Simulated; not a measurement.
Pt:
```
Pt
1.0
    2.58157     0.00000     0.00000
   -1.29079     2.23571     0.00000
    0.00000     0.00000    26.00000
Pt
1
Cartesian
  0.00000   0.00000  13.00000
```
The layer is periodic in x and y and isolated along z.

Relaxed with r²SCAN+D4. Special points in fractions of this cell's reciprocal vectors: Γ (0.000, 0.000, 0.000); M (0.500, 0.000, 0.000); K (0.333, 0.333, 0.000).

### Question
List the band energies nearest the Fermi level at these points for r²SCAN+D4 (plane waves, PAW).

### Answer
In eV from the Fermi level; about four levels below and three above (degenerate sets whole), none deeper than 8.9 eV; … stands for higher levels left out; points with the same levels are listed once.

```csv
k,below,above
Γ,-8.22 -3.29 -3.29 -2.49,0.42 0.42 1.87
M,-6.89 -4.17 -0.66 -0.51,1.82 3.21 …
K,-3.46 -3.46 -2.88 -2.88 -0.58,…
```

Space group P6/mmm (flat triangular-type). The layer was typed in or built on a layer type; whether it exists free-standing was not checked. It is flat by the symmetry kept. The r²SCAN+D4 relaxation kept the symmetry of its start; whether a distortion lowers the energy is not shown. The workflow began spin-polarised and lost its moments. The cell computed holds one atom, so no antiferromagnetic order was within reach. The pairwise dispersion correction was not fitted to metals. Spin–orbit coupling is left out wherever it is not named.

Potentials: the later of the program's two PAW sets.
